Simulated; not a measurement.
A distorted cell of TiS$_{2}$ (CdI2 type):

```
TiS2
1.0
    6.72118     0.00000     0.00000
   -1.68029     2.91036     0.00000
    0.00000     0.00000     5.52244
Ti S
2 4
Cartesian
  0.00000   0.00000   0.00000
  3.36059   0.00000   0.00000
  0.00000   1.94024   1.42791
  3.42755   1.90158   1.48481
  1.68029   0.97012   4.09453
  5.04088   0.97012   4.09453
```

The numbers are results of PBE-D3(BJ) (plane waves to 420 eV, PAW, scalar-relativistic), not measurements. k mesh 13×13×7 (Γ-centred), Fermi-Dirac smearing 0.05 eV. E stands for the smeared free energy. Compression counts positive. With partly filled bands, energies and forces of such displacements shift with the k mesh and the smearing. At this level the bands of TiS2 touch or barely overlap. TiS2 is run without spin polarisation. TiS2 was relaxed with its symmetry unable to fall.

Problem. Predict the force on every atom, in eV/Å.

Solution. 
| atom | Fx | Fy | Fz |
|---|---|---|---|
| Ti1 | -0.024 | -0.111 | 0.112 |
| Ti2 | 0.060 | 0.102 | 0.258 |
| S3 | 0.120 | 0.029 | -0.018 |
| S4 | -0.327 | 0.083 | -0.525 |
| S5 | 0.167 | -0.069 | 0.107 |
| S6 | 0.003 | -0.034 | 0.066 |

Problem. Give the stress tensor in GPa and the pressure.

Solution. 
```
   -0.7      0.2     -0.7
    0.2     -0.6      0.4
   -0.7      0.4     -1.3
```
The pressure, a third of the trace, is -0.9 GPa.

Problem. In it atom 4 sits (0.067, -0.039, 0.057) Å away from its relaxed site. What is its energy relative to the relaxed cell?

Solution. 29 meV/cell.

(For displaced atoms, the force is minus the slope of the energy, and its curvature is a force constant, which sets phonon frequencies.)
